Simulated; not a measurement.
Infrared lines of transverse zone-centre modes from DFT-r²SCAN with PAW potentials:

ω (cm⁻¹): 117 (m), 135 (m), 205 (vs), 242 (m), 247 (vs), 261 (s), 291 (m), 325 (m), 356 (w), 372 (m), 426 (vw)

### Question
Which compound is it?
A) GeO2, rutile
B) CdO, rock salt
C) CaF2, Pnma (Ca on 4c, F on 4c, F on 4c)
D) Ti3SiC2, P6_3/mmc (Ti on 4f, Ti on 2a, Si on 2b, C on 4f)

### Answer
C, CaF2, Pnma (Ca on 4c, F on 4c, F on 4c)

The first step of the workflow began from a Materials Project structure, measured or hypothetical; the Crystallography Open Database copy checked does not list it. It is not the phase usual at ambient conditions (space group No. 225). The r²SCAN relaxation kept the symmetry of its start; its stability against distortions is not shown here.

Potentials: the earlier of the program's two PAW sets. The files were generated under PBE; for other functionals the program regenerates the frozen cores, and for LDA and PBEsol the local potential too.
